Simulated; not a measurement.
# KAs4BrO6, a known structure type with other elements, at an estimated volume

```
As Br O K
1.0
     2.71769    4.62862   -0.00914
    -2.68481    4.60964   -0.02036
     0.01915   -0.02905    9.35029
As Br O K
4 1 6 1
Cartesian
  0.0298 3.0715 1.9604
  0.0682 6.2241 1.8759
  0.0757 3.1601 7.3896
  0.0196 6.1501 7.3866
  -2.6385 4.5926 -0.0130
  0.0393 4.6407 2.9853
  1.3482 2.2953 2.9996
  1.3344 6.9166 2.9473
  -1.2442 2.2981 6.3537
  -1.2879 6.8827 6.4535
  -0.0525 4.5899 6.3665
  2.6803 4.6476 4.6104
```

Level: r2SCAN, no spin polarisation; 500 eV; 4×4×2 Γ-centred mesh; fermi-dirac occupations (width 0.1 eV); the program, fixed geometry.

**Question.** Where is the largest force?

**Answer.** The largest is on As2: 3.05 eV/Å, components (-0.85, -0.98, 2.76). It makes 77° with the line to a nearest neighbour, O8 at 1.80 Å.

**Question.** Which orbitals make up the band edges?

**Answer.** Within 0.7 eV of the edges, the states project mainly on Br p (54 %) and O p (25 %) below the gap and on As p (57 %) and O p (24 %) above it.

**Question.** Describe some of the short contacts.

**Answer.** As–O at 1.76 Å: least valence density 1.18 e/Å³ and ELF 0.62 there. K–O at 3.10 Å: least valence density 0.05 e/Å³ and ELF 0.01 there, a closed-shell (ionic or weak) contact. Br–As at 3.55 Å: least valence density 0.07 e/Å³ and ELF 0.07 there, a closed-shell (ionic or weak) contact. These are pseudo-fields; inside the PAW spheres they differ from the all-electron ones.

**Question.** Give the Bader charges.

**Answer.** Bader charges in e: K +0.92, As +1.66 to +1.72, Br -0.71, O -1.20 to -1.13. In the mean As gives up most and O takes most.

**Question.** What is the band gap?

**Answer.** The gap is 3.28 eV, indirect (the least direct gap found is 3.55 eV).

**Question.** Is it stable against the elements?

**Answer.** -1.34 eV an atom against the elements' usual phases (free molecules for gases, crystals otherwise, with no correction for O₂ or N₂), so it is bound against them; other compounds may still compete. Relaxing would lower it.

**Question.** Is the cell too large or too small?

**Answer.** The pressure is -5.5 GPa (compression positive), so with the atoms held at these fractions the cell would first shrink; the forces are large, so a full relaxation may end otherwise. The principal stresses -6.9, -5.9, -3.7 GPa differ, so its shape would change too.

Origin: a known structure type with other elements, at an estimated volume, so it need not be a known compound. Caveats: atoms or cell far from equilibrium.

Cost: the run behind this (12 atoms in its input) took 2.7 min on one thread (processor not recorded). The program was a development build.
